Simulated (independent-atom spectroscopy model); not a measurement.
## Eu₂Si₄Pd₃Au: photoelectron survey

Material: Eu₂Si₄Pd₃Au, density 8.493 g/cm³ (from a DFT-relaxed cell). Peak areas are calculated for a homogeneous solid (computed cross sections, dipole angular factors, TPP-2M paths, tabulated binding energies of the elements, no chemical shifts). The TPP-2M gap parameter is set to 0, which shortens the paths if the solid is an insulator. At this photon energy non-dipole terms are ignored and TPP-2M is extrapolated. Listed are full shells bound by more than 14 eV, with kinetic energy above 150 eV and area above 1 % of the strongest (a doublet is listed only if both partners pass the cuts on binding and kinetic energy, and then whole if its stronger partner passes 1 %); Auger lines and the 2s levels of N, O and F are left out, and shallow levels are bands in real solids.

Conditions: photon energy 9251.7 eV, 54.7° between source and analyser.

| binding energy (eV) | assignment | relative intensity |
| --- | --- | --- |
| 22.0 | Eu 5p | 2.3 |
| 32.0 | Eu 5s | 1.2 |
| 50.9 | Pd 4p3/2 | 3.1 |
| 55.7 | Pd 4p1/2 | 1.8 |
| 57.2 | Au 5p3/2 | 2.1 |
| 74.2 | Au 5p1/2 | 1.3 |
| 87.1 | Pd 4s | 3.4 |
| 107.2 | Au 5s | 1.4 |
| 127.7 | Eu 4d5/2 | 3.9 |
| 133.0 | Eu 4d3/2 | 2.9 |
| 149.7 | Si 2s | 2.3 |
| 257.0 | Eu 4p3/2 | 10.4 |
| 284.0 | Eu 4p1/2 | 6.2 |
| 335.1 | Au 4d5/2 | 7.8 |
| 335.2 | Pd 3d5/2 | 3.4 |
| 340.5 | Pd 3d3/2 | 2.4 |
| 353.2 | Au 4d3/2 | 6.0 |
| 360.0 | Eu 4s | 7.0 |
| 532.3 | Pd 3p3/2 | 18.7 |
| 546.3 | Au 4p3/2 | 12.1 |
| 559.9 | Pd 3p1/2 | 10.7 |
| 642.7 | Au 4p1/2 | 7.1 |
| 671.6 | Pd 3s | 17.4 |
| 762.1 | Au 4s | 6.2 |
| 1127.5 | Eu 3d5/2 | 18.5 |
| 1158.6 | Eu 3d3/2 | 13.7 |
| 1481.0 | Eu 3p3/2 | 43.2 |
| 1614.0 | Eu 3p1/2 | 25.1 |
| 1800.0 | Eu 3s | 24.8 |
| 1839.0 | Si 1s | 30.5 |
| 2206.0 | Au 3d5/2 | 31.6 |
| 2291.0 | Au 3d3/2 | 23.9 |
| 2743.0 | Au 3p3/2 | 40.9 |
| 3148.0 | Au 3p1/2 | 22.3 |
| 3173.0 | Pd 2p3/2 | 88.7 |
| 3330.0 | Pd 2p1/2 | 50.3 |
| 3425.0 | Au 3s | 16.5 |
| 3604.0 | Pd 2s | 64.7 |
| 6977.0 | Eu 2p3/2 | 100.0 |
| 7617.0 | Eu 2p1/2 | 46.1 |
| 8052.0 | Eu 2s | 23.7 |

Problem. How do the shares of the listed intensity compare with the atomic fractions?

Solution. Eu: 40.8 % of the intensity, 20.0 % of the atoms; Pd: 32.9 % of the intensity, 30.0 % of the atoms; Au: 22.2 % of the intensity, 10.0 % of the atoms; Si: 4.1 % of the intensity, 40.0 % of the atoms. Subshell cross sections and mean free paths differ from peak to peak.
